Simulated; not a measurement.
An added O started as a split pair with a Cu atom in chalcopyrite CuGaSe2, 65 atoms, charge 0

These are results of DFT, r2SCAN, PAW, plane waves, not measurements.

Input:

```yaml
crystal:
  lattice:
    - [11.139734, -0.000110, -0.000022]
    - [-0.000110, 11.139734, -0.000022]
    - [-0.000022, -0.000022, 11.070855]
  atoms:
    - { symbol: Cu, position: [0.998364, 0.999969, 0.997819] }
    - { symbol: Cu, position: [0.999402, 0.501521, 0.998533] }
    - { symbol: Cu, position: [0.498956, 0.997606, 0.001947] }
    - { symbol: Cu, position: [0.499347, 0.499257, 0.999305] }
    - { symbol: Cu, position: [0.002694, 0.246761, 0.250398] }
    - { symbol: Cu, position: [0.999064, 0.745529, 0.246854] }
    - { symbol: Cu, position: [0.485062, 0.229150, 0.253019] }
    - { symbol: Cu, position: [0.503169, 0.746418, 0.247253] }
    - { symbol: Cu, position: [0.250319, 0.995474, 0.750216] }
    - { symbol: Cu, position: [0.241971, 0.500963, 0.756346] }
    - { symbol: Cu, position: [0.749142, 0.002353, 0.743388] }
    - { symbol: Cu, position: [0.749879, 0.497709, 0.750087] }
    - { symbol: Cu, position: [0.243900, 0.246584, 0.504026] }
    - { symbol: Cu, position: [0.253049, 0.742699, 0.495821] }
    - { symbol: Cu, position: [0.755100, 0.246166, 0.501729] }
    - { symbol: Cu, position: [0.746022, 0.746256, 0.499715] }
    - { symbol: Ga, position: [0.999626, 0.994841, 0.498702] }
    - { symbol: Ga, position: [0.000457, 0.497209, 0.498169] }
    - { symbol: Ga, position: [0.496696, 0.994099, 0.498949] }
    - { symbol: Ga, position: [0.490198, 0.487700, 0.512637] }
    - { symbol: Ga, position: [0.243603, 0.991182, 0.248029] }
    - { symbol: Ga, position: [0.253535, 0.497238, 0.250227] }
    - { symbol: Ga, position: [0.750451, 0.997227, 0.249239] }
    - { symbol: Ga, position: [0.762505, 0.515480, 0.227368] }
    - { symbol: Ga, position: [0.251687, 0.248211, 0.002669] }
    - { symbol: Ga, position: [0.248960, 0.748351, 0.999293] }
    - { symbol: Ga, position: [0.748089, 0.249215, 0.000904] }
    - { symbol: Ga, position: [0.751018, 0.758282, 0.988906] }
    - { symbol: Ga, position: [0.999132, 0.247048, 0.751639] }
    - { symbol: Ga, position: [0.999765, 0.748920, 0.746869] }
    - { symbol: Ga, position: [0.496245, 0.247406, 0.753510] }
    - { symbol: Ga, position: [0.499315, 0.746706, 0.748954] }
    - { symbol: Se, position: [0.119987, 0.121199, 0.123056] }
    - { symbol: Se, position: [0.122361, 0.620741, 0.124208] }
    - { symbol: Se, position: [0.619516, 0.121873, 0.126124] }
    - { symbol: Se, position: [0.623113, 0.634447, 0.108625] }
    - { symbol: Se, position: [0.125047, 0.118716, 0.627138] }
    - { symbol: Se, position: [0.128020, 0.622742, 0.622983] }
    - { symbol: Se, position: [0.623254, 0.125427, 0.621095] }
    - { symbol: Se, position: [0.625681, 0.618833, 0.624156] }
    - { symbol: Se, position: [0.382823, 0.370390, 0.126878] }
    - { symbol: Se, position: [0.377682, 0.870621, 0.125445] }
    - { symbol: Se, position: [0.883146, 0.371136, 0.121776] }
    - { symbol: Se, position: [0.879322, 0.873457, 0.122831] }
    - { symbol: Se, position: [0.360883, 0.116298, 0.379720] }
    - { symbol: Se, position: [0.381591, 0.621559, 0.374860] }
    - { symbol: Se, position: [0.876298, 0.125465, 0.373853] }
    - { symbol: Se, position: [0.874770, 0.627097, 0.375307] }
    - { symbol: Se, position: [0.125426, 0.368254, 0.373661] }
    - { symbol: Se, position: [0.121988, 0.862574, 0.374386] }
    - { symbol: Se, position: [0.599271, 0.339341, 0.395326] }
    - { symbol: Se, position: [0.623571, 0.867876, 0.372999] }
    - { symbol: Se, position: [0.372563, 0.116170, 0.876096] }
    - { symbol: Se, position: [0.372630, 0.618866, 0.874471] }
    - { symbol: Se, position: [0.870511, 0.118717, 0.873548] }
    - { symbol: Se, position: [0.874523, 0.620750, 0.871365] }
    - { symbol: Se, position: [0.357785, 0.368576, 0.635649] }
    - { symbol: Se, position: [0.368426, 0.868918, 0.623601] }
    - { symbol: Se, position: [0.871910, 0.372545, 0.625030] }
    - { symbol: Se, position: [0.867669, 0.871316, 0.622005] }
    - { symbol: Se, position: [0.122452, 0.374715, 0.878447] }
    - { symbol: Se, position: [0.122843, 0.876275, 0.874405] }
    - { symbol: Se, position: [0.623534, 0.376852, 0.874600] }
    - { symbol: Se, position: [0.621931, 0.883592, 0.867344] }
    - { symbol: O, position: [0.621243, 0.457918, 0.285879] }
  symmetry: { detect: false }
kpoints:
  mp_grid: { grid: [1, 1, 1], shift: [0.25, 0.25, 0.25] }
hamiltonian:
  xc: r2scan
scf:
  occupations: { method: fermi_dirac, width: 0.01 }
output:
  forces: true
  eigenvalues: true
  populations: true
  eigenstates: { kpoints: [[0.25, 0.25, 0.25]], e_range: [-6.0, 6.0], localisation: true }
```

Started with:

```sh
dft run in.yaml --threads 4 --pin off --max-ram 42750MiB --runs-dir r --events-out ev --progress --plain --backend cuda --devices 0, --max-vram 37GiB
```

Output (machine lines and repeated set-up lines are left out; […] marks rows cut from tables):

```
Pseudopotentials: kind: paw
Functional definition: r2SCAN
  parameter k0 = 0.174
  parameter k1 = 0.065
  parameter a1 = 4.9479
  exchange = r2scan_x(k0 = k0, k1 = k1, a1 = a1)
  correlation = r2scan_c
Crystal: 65 atoms, lattice volume = 1373.823 Å³
Basis set: ecut = 500 eV, 34861 PW (Γ), exchange–correlation on 360×360×324 points (64 copies of the dense FFT grid, shifted against one another)
Bands: 618, of which v1, the nominal top of the filled ones, is band 515 counted from 1 (514 counted from 0)
Symmetry: 1 space group operations
k-points: 1
Non-local potential: Cu, projectors of the file, l = 0: 3, l = 1: 2, l = 2: 3, l = 3: 1
Non-local potential: Ga, projectors of the file, l = 0: 2, l = 1: 2, l = 2: 3, l = 3: 1
Non-local potential: Se, projectors of the file, l = 0: 2, l = 1: 2, l = 2: 3, l = 3: 1
Non-local potential: O, projectors of the file, l = 0: 2, l = 1: 2, l = 2: 1
PAW form: soft (Blöchl's): semilocal exchange-correlation on the pseudo side does not see the compensation charge
PAW frozen core: Cu, regenerated for the run's functional (the file was generated under x = pbe(κ = 0.804, μ = 0.2195149727645171), c = pbe(β = 0.06672455060314922))
PAW frozen core: Ga, regenerated for the run's functional (the file was generated under x = pbe(κ = 0.804, μ = 0.2195149727645171), c = pbe(β = 0.06672455060314922))
PAW frozen core: Se, regenerated for the run's functional (the file was generated under x = pbe(κ = 0.804, μ = 0.2195149727645171), c = pbe(β = 0.06672455060314922))
PAW frozen core: O, regenerated for the run's functional (the file was generated under x = pbe(κ = 0.804, μ = 0.2195149727645171), c = pbe(β = 0.06672455060314922))
PAW one-centre angular grid: Cu, 590 points (default); XC on 160 Gauss nodes
PAW one-centre angular grid: Ga, 590 points (default); XC on 160 Gauss nodes
PAW one-centre angular grid: Se, 590 points (default); XC on 160 Gauss nodes
PAW one-centre angular grid: O, 302 points (default); XC on 160 Gauss nodes
Initial density: superposition of atomic densities (neutral atoms: chi_scale 0, normalization atom), corrected by the library's trained network
Initial wavefunctions: pseudopotential atomic-orbital guess
Functional: x = r2scan, c = r2scan; τ floored in thin density (d = 2e-4 eV/Å³)
SCF iter   1: F=—  HF=-342647.170404 eV  |F-HF|=—  |Δ(HF+E_count)|=         —  Δρ=2.06e-2  dr2=3.58e0  dr2_τ=2.10e-1  ethr=1.77e-3  ⟨swp⟩=6.0  Hψ=2185  notcnv=0
preconditioner: auto → Resta (q_TF=auto, 2.600 Å⁻¹)  ε∞=4.4  [insulator: Δε(μ)=1.805 eV  Ē_g=13.057 eV  σ=0.010 eV  W_gap=1.00  n_scr=436 (ndim 8)  ℏωp=24.2 eV  f_vac=0.117  D(μ)=0.00/eV (n_scr^D=0)  ε∞_Penn≈4.4]
SCF iter   2: F=—  HF=-342647.460265 eV  |F-HF|=—  |Δ(HF+E_count)|=   2.90e-1  Δρ=1.47e-2  dr2=1.79e0  dr2_τ=2.38e-2  ethr=3.48e-4  ⟨swp⟩=2.0  Hψ=1230  notcnv=0  defer=99
SCF iter   3: F=—  HF=-342646.953496 eV  |F-HF|=—  |Δ(HF+E_count)|=   5.07e-1  Δρ=5.49e-3  dr2=2.84e-1  dr2_τ=1.87e-3  ethr=1.74e-4  ⟨swp⟩=2.0  Hψ=1038  notcnv=0  defer=99
SCF iter   4: F=—  HF=-342646.917043 eV  |F-HF|=—  |Δ(HF+E_count)|=   3.65e-2  Δρ=1.15e-3  dr2=1.09e-2  dr2_τ=2.99e-4  ethr=2.76e-5  ⟨swp⟩=2.0  Hψ=795  notcnv=0  defer=99
SCF iter   5: F=—  HF=-342646.920210 eV  |F-HF|=—  |Δ(HF+E_count)|=   3.17e-3  Δρ=6.25e-4  dr2=4.10e-3  dr2_τ=4.67e-5  ethr=1.06e-6  ⟨swp⟩=2.0  Hψ=813  notcnv=0  defer=99
SCF iter   6: F=—  HF=-342646.925710 eV  |F-HF|=—  |Δ(HF+E_count)|=   5.50e-3  Δρ=8.72e-4  dr2=7.00e-3  dr2_τ=4.00e-5  ethr=3.99e-7  ⟨swp⟩=2.0  Hψ=1038  notcnv=0  defer=99
SCF iter   7: F=—  HF=-342646.927309 eV  |F-HF|=—  |Δ(HF+E_count)|=   1.60e-3  Δρ=1.83e-4  dr2=3.45e-4  dr2_τ=5.35e-6  ethr=3.99e-7  ⟨swp⟩=2.0  Hψ=1038  notcnv=0  defer=99
SCF iter   8: F=—  HF=-342646.917895 eV  |F-HF|=—  |Δ(HF+E_count)|=   9.41e-3  Δρ=7.26e-5  dr2=5.87e-5  dr2_τ=3.24e-7  ethr=3.35e-8  ⟨swp⟩=2.0  Hψ=1034  notcnv=0  defer=99
SCF iter   9: F=—  HF=-342646.923634 eV  |F-HF|=—  |Δ(HF+E_count)|=   5.74e-3  Δρ=7.11e-5  dr2=4.75e-5  dr2_τ=2.71e-7  ethr=5.70e-9  ⟨swp⟩=2.0  Hψ=1034  notcnv=0  defer=99
SCF iter  10: F=—  HF=-342646.923626 eV  |F-HF|=—  |Δ(HF+E_count)|=   8.09e-6  Δρ=2.00e-5  dr2=4.55e-6  dr2_τ=4.76e-8  ethr=4.61e-9  ⟨swp⟩=2.0  Hψ=1034  notcnv=0  defer=99
SCF iter  11: F=—  HF=-342646.923626 eV  |F-HF|=—  |Δ(HF+E_count)|=   4.28e-7  Δρ=1.31e-5  dr2=1.64e-6  dr2_τ=2.20e-8  ethr=4.42e-10  ⟨swp⟩=2.0  Hψ=1033  notcnv=0  defer=99
SCF iter  12: F=—  HF=-342646.923626 eV  |F-HF|=—  |Δ(HF+E_count)|=   1.11e-7  Δρ=4.15e-6  dr2=2.02e-7  dr2_τ=3.54e-9  ethr=1.59e-10  ⟨swp⟩=2.0  Hψ=1033  notcnv=0  defer=99
SCF iter  13: F=-342646.923626 eV  HF=-342646.923626 eV  |F-HF|=9.66e-9  |Δ(HF+E_count)|=   3.84e-9  Δρ=2.23e-6  dr2=5.06e-8  dr2_τ=6.76e-10  ethr=9.71e-12  ⟨swp⟩=9.0  Hψ=2637  notcnv=0
SCF 1 converged in 13 iterations: F = -342646.923626 eV  dr2 = 5.06e-8
  greatest PAW one-centre occupation: 1.000 electrons in one spin orbital (limit 2), on the Cu atom at site 7 (counted from 0), in its partial waves of l = 0
NSCF: frozen V_eff on 1 k-points
SCF converged after 13 iterations
Free energy (F): -342646.923626 eV
Harris-Foulkes:  -342646.923626 eV  (|F-HF|=9.66e-9)
Internal energy: -342646.923626 eV  (E = F + TS)
E sigma→0 (E₀):  -342646.923626 eV
Fermi energy:    9.532272 eV
--- Per-component energies (eV) ---
  E_band       = -21710.148687
  E_kinetic    = 10634.261984
  E_local      = -199389.543697  (includes V_loc(G=0)·N_el)
  E_nonlocal   = -5660.024310
  E_hartree    = 93560.120600
  E_xc         = -5539.715246
  E_vxc        = -6407.705187  (∫ρ·V_xc dr)
  E_paw        = -120835.462084  (= ΣΔE_a)
  E_vpaw       = -8368.582494  (= ΣTr[D̂ρ^β])
  E_aug_tail   = -0.003957  (compensation charges beyond the density's cutoff)
  E_vtau       = 361.179692  (kinetic-family band-sum trace: ∫τ·v_τ [+ j·A + Jᵃ·Aᵃ] dr)
  E_ewald      = -115344.785482
  E_core_change = -71.771435  (= ΣΔE_core)
  E_smearing   = -0.000000  (= −TS)
  E_closure    = -0.000000  (closes the sum)
  Σ components = -342646.923626   (vs F -342646.923626, Δ=0.00e0)
--- Forces (eV/Å), atoms counted from 1 ---
  atom   1  Cu    -0.00067872     0.00907010    -0.00552602
  atom   2  Cu     0.00265633     0.01043957    -0.01054297
  atom   3  Cu     0.00567590    -0.00202767     0.00894177
  atom   4  Cu     0.00397933    -0.00535897     0.01671462
  atom   5  Cu    -0.00088144     0.00366998     0.00462921
  atom   6  Cu    -0.00002004     0.00901540    -0.01214690
  atom   7  Cu    -0.00705324     0.01737844    -0.01137437
  atom   8  Cu     0.00403137    -0.01686985     0.00468325
  atom   9  Cu     0.00854493     0.00381020     0.00081165
  atom  10  Cu     0.00034485     0.01300348     0.00233760
  atom  11  Cu    -0.00381463     0.00782067    -0.00629706
  atom  12  Cu     0.00284013     0.00083003    -0.00192550
  atom  13  Cu     0.00319989     0.00569417    -0.00293954
  atom  14  Cu     0.00534486     0.00278939    -0.00377270
  atom  15  Cu    -0.00436296     0.02307232    -0.01674817
  atom  16  Cu    -0.00141365    -0.00664160    -0.00056334
  atom  17  Ga    -0.00897652    -0.00585622     0.00451958
  atom  18  Ga     0.00014997    -0.00358898    -0.00068316
  atom  19  Ga    -0.00784850    -0.00495794     0.00304528
  atom  20  Ga    -0.01882865     0.00612495    -0.01595087
  atom  21  Ga     0.00849067     0.00296652     0.00906875
  atom  22  Ga     0.00588412    -0.00091666     0.00327280
  atom  23  Ga    -0.00346582    -0.00814587     0.00119511
  atom  24  Ga    -0.12875554    -0.01247344     0.02113297
  atom  25  Ga    -0.00732986    -0.00654814    -0.00567676
  atom  26  Ga     0.00354879    -0.00957878     0.00097495
  atom  27  Ga    -0.00593305    -0.00206520    -0.00412040
  atom  28  Ga    -0.03768865    -0.02613223     0.01848662
  atom  29  Ga    -0.00295650    -0.00991343     0.00574340
  atom  30  Ga    -0.00739987    -0.01254839     0.00363461
  atom  31  Ga    -0.00374212    -0.01485687     0.00225992
  atom  32  Ga    -0.01041239     0.00273242     0.00413227
  atom  33  Se     0.21849791    -0.00432454     0.00592374
  atom  34  Se     0.21762367     0.00060901     0.00701380
  atom  35  Se     0.23008055     0.00201398    -0.00894497
  atom  36  Se     0.27277403     0.09010893    -0.07304990
  atom  37  Se    -0.22198563     0.00623424    -0.00451999
  atom  38  Se    -0.21698010    -0.00363455    -0.00597680
  atom  39  Se    -0.21427114    -0.03947079     0.02926195
  atom  40  Se    -0.21458113    -0.01075906    -0.00148313
  atom  41  Se    -0.21493242     0.00623155    -0.00382377
  atom  42  Se    -0.23329361     0.00265028    -0.00656651
  atom  43  Se    -0.24482912     0.00235841     0.01304767
  atom  44  Se    -0.21345626     0.00912405     0.00238824
  atom  45  Se     0.00666491    -0.22363100    -0.01891787
  atom  46  Se    -0.02754291    -0.22682931     0.00874378
  atom  47  Se    -0.00525705    -0.21894580    -0.00514284
  atom  48  Se    -0.01898331    -0.23529133    -0.01625952
  atom  49  Se     0.00069538     0.22158034     0.00863903
  atom  50  Se    -0.00298119     0.22340384     0.00446514
  atom  51  Se     0.04510874     0.30951679    -0.03207166
  atom  52  Se     0.00328825     0.22886784     0.00887828
  atom  53  Se     0.00176399     0.22411452     0.00457350
  atom  54  Se    -0.00119357     0.22231963    -0.00373391
  atom  55  Se     0.00490493     0.21652825     0.00410622
  atom  56  Se     0.01577556     0.22835809    -0.00728941
  atom  57  Se     0.22661880     0.00874002    -0.00019250
  atom  58  Se     0.22098871     0.00347719     0.00498874
  atom  59  Se     0.21477295     0.00841503    -0.00059228
  atom  60  Se     0.22346116     0.00180457     0.00615498
  atom  61  Se    -0.00226094    -0.22233917    -0.00819031
  atom  62  Se     0.00297620    -0.22174848    -0.00497352
  atom  63  Se    -0.00102744    -0.22899146    -0.00157306
  atom  64  Se     0.00642959    -0.22563665    -0.00819418
  atom  65  O      0.12802536    -0.12476746     0.08599816
  max |Σ_I F_I| component: 2.44e-5 eV/Å
--- Band table (eV) ---
  k-point 0: bands = ["-106.8913", "-106.7113", "-106.6978", "-106.6852", "-106.6775", "-106.6748", "-106.6666", "-106.6620", "-106.6607", "-106.6487", "-106.6466", "-106.6402", "-106.6333", "-106.6192", "-106.5846", "-106.5747", "-62.7698", "-62.7473", "-62.7087", "-62.5861", "-62.5732", "-62.5647", "-62.5640", "-62.5571", "-62.5558", "-62.5433", "-62.5431", "-62.5423", "-62.5417", "-62.5388", "- …
--- Löwdin populations: 65 sites ---
  site symbol       q [e]
     0     Cu     18.4092
     1     Cu     18.4068
     2     Cu     18.4087
     3     Cu     18.4055
     4     Cu     18.4090
     5     Cu     18.4075
     6     Cu     18.3948
     7     Cu     18.4048
     8     Cu     18.4092
     9     Cu     18.4063
    10     Cu     18.4088
    11     Cu     18.4097
    12     Cu     18.4082
    13     Cu     18.4097
    14     Cu     18.4024
    15     Cu     18.4092
    16     Ga     12.7725
    17     Ga     12.7691
    18     Ga     12.7750
    19     Ga     12.7613
    20     Ga     12.7733
    21     Ga     12.7688
    22     Ga     12.7695
    23     Ga     12.5614
    24     Ga     12.7739
    25     Ga     12.7737
    26     Ga     12.7623
    27     Ga     12.7871
    28     Ga     12.7738
    29     Ga     12.7722
    30     Ga     12.7721
    31     Ga     12.7704
    32     Se     16.2965
    33     Se     16.2946
    34     Se     16.2904
    35     Se     16.2697
    36     Se     16.3007
    37     Se     16.2972
    38     Se     16.3016
    39     Se     16.2984
    40     Se     16.2697
    41     Se     16.2921
    42     Se     16.3006
    43     Se     16.2989
    44     Se     16.3005
    45     Se     16.2791
    46     Se     16.2985
    47     Se     16.3103
    48     Se     16.2935
    49     Se     16.2938
    50     Se     15.8165
    51     Se     16.2886
    52     Se     16.2923
    53     Se     16.2905
    54     Se     16.2956
    55     Se     16.2931
    56     Se     16.2934
    57     Se     16.2893
    58     Se     16.2957
    59     Se     16.2944
    60     Se     16.3016
    61     Se     16.2991
    62     Se     16.2922
    63     Se     16.2922
    64      O      6.7063
  spilling = 0.003619 (of n_electrons = 1030.000000)
```

Total energies depend on the potentials used, so only differences within one code and one set of settings carry meaning.

The atoms are those of an earlier PBEsol relaxation. One k point and one spin start were run, so the state needn't be the lowest, and an added charge can sit in a band of the host.

Time: 9.2 s of wall time on one NVIDIA H100 with 4 processor threads, on a host shared with other runs; peak host memory 4 GiB.
